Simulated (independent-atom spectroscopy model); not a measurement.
X-ray reflectivity of GaP / SrTiO₃

Simulated: specular X-ray reflectivity by Parratt recursion with Névot-Croce roughness and Henke factors; no beam divergence or background; θ is the grazing angle of incidence, not 2θ. Photon energy 8047.8 eV; layers from the top.

| layer | density (g/cm³) | thickness (nm) | roughness of its top (nm) |
| --- | --- | --- | --- |
| GaP | 4.14 | 8.62 | 0.89 |
| SrTiO₃ | 5.12 | substrate | 0.69 |

```csv
θ (°),log₁₀ R
0.1,-0.01
0.15,-0.02
0.2,-0.02
0.25,-0.04
0.3,-0.14
0.35,-1.59
0.4,-2.11
0.45,-2.05
0.5,-2.08
0.55,-2.20
0.6,-2.39
0.65,-2.65
0.7,-2.97
0.75,-3.36
0.8,-3.74
0.85,-3.91
0.9,-3.87
0.95,-3.82
1,-3.84
1.05,-3.93
1.1,-4.09
1.15,-4.32
1.2,-4.64
1.25,-5.07
1.3,-5.53
1.35,-5.64
1.4,-5.46
1.45,-5.34
1.5,-5.34
1.55,-5.42
1.6,-5.58
1.65,-5.82
1.7,-6.18
1.75,-6.71
1.8,-7.65
1.85,-7.69
1.9,-7.12
1.95,-6.91
2,-6.88
2.05,-6.95
2.1,-7.11
2.15,-7.35
2.2,-7.70
2.25,-8.20
2.3,-8.90
```

The reflectivity stays below one half from 0.35° on. Away from its ends the grid shows 4 minima deeper than 0.02 in log₁₀ R, and log₁₀ R is -8.9 at 2.3°.
